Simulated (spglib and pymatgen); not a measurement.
## La(AgGe)₂: a form to analyse

Data:

```cif
data_Ag2Ge2La
_chemical_formula_sum 'La1 Ag2 Ge2'
_space_group_name_H-M_alt 'P 1'
_space_group_IT_number 1
_cell_length_a 6.29345
_cell_length_b 6.29345
_cell_length_c 6.29345
_cell_angle_alpha 139.403
_cell_angle_beta 139.403
_cell_angle_gamma 58.761
loop_
_space_group_symop_operation_xyz
  'x, y, z'
loop_
_atom_site_label
_atom_site_type_symbol
_atom_site_fract_x
_atom_site_fract_y
_atom_site_fract_z
_atom_site_occupancy
La1 La 0.00000 0.00000 0.00000 1
Ag1 Ag 0.75000 0.25000 0.50000 1
Ag2 Ag 0.25000 0.75000 0.50000 1
Ge1 Ge 0.38814 0.38814 0.00000 1
Ge2 Ge 0.61186 0.61186 0.00000 1
```

**Question.** Find the space group, the conventional cell and the occupied Wyckoff positions.

**Answer.** Tetragonal, point group 4/mmm, Pearson symbol tI10; the primitive cell holds 5 atoms. Sites, in one of the equivalent choices of origin:

Space group I4/mmm (No. 139); a = 4.367 Å, b = 4.367 Å, c = 10.968 Å, α = 90.00°, β = 90.00°, γ = 90.00°

```
atom  site  symmetry       x       y       z
----  ----  --------  ------  ------  ------
La      2a     4/mmm  0.0000  0.0000  0.0000
Ag      4d      -4m2  0.0000  0.5000  0.2500
Ge      4e       4mm  0.0000  0.0000  0.3881
```

The structure is the DFT-relaxed one (GGA, GGA+U or r2SCAN) of Materials Project entry mp-1207066. Worked out with spglib and pymatgen to 0.01 Å.
